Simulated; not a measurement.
TiPbO$_{3}$ (tetragonal-perovskite type, space group P4mm)

```
TiPbO3
1.0
    3.84192     0.00000     0.00000
    0.00000     3.84192     0.00000
    0.00000     0.00000     4.48707
Ti Pb O
1 1 3
Cartesian
  1.92096   1.92096   2.13163
  0.00000   0.00000   0.10595
  1.92096   1.92096   3.87285
  1.92096   0.00000   1.66967
  0.00000   1.92096   1.66967
```

In each cell atom 3 (O, nearest neighbour Ti at 1.741 Å; its periodic images, 3.8 Å or more away, move with it) moves by s·(0.707, 0.707, 0.000) (along Cartesian [110]), the rest being held.

Level of theory: r2SCAN (plane waves to 500 eV, PAW, scalar-relativistic). k mesh 7×7×6 (Γ-centred), Fermi-Dirac smearing 0.05 eV. The energy includes the smearing's −TS. Spin-orbit coupling is left out, though Pb is heavy. TiPbO3 is run without spin polarisation. TiPbO3 was relaxed with its symmetry unable to fall. The zero of ΔE is the undisplaced structure.

```
s (Å)   ΔE (meV/cell)
------  -------------
-0.170           52.1
-0.136           33.1
-0.102           18.5
-0.068            8.2
-0.034            2.0
0.000             0.0
0.034             2.0
0.068             8.2
0.102            18.5
0.136            33.1
0.170            52.1
```

Question: What force constant k = d²E/ds² at s = 0 does the table give?

Answer: 3.5 eV/Å². It is the second difference of the nearest points, corrected with the next pair.

Question: With k = 3.54 eV/Å² from the forces, is the well harmonic out to s = 0.170 Å?

Answer: ½ks² = 51.1 meV/cell against the computed 52.1 meV/cell, so the well is close to harmonic there.

(A displaced cell: forces are minus the slopes of the energy, force constants its curvatures, and phonons follow from these.)
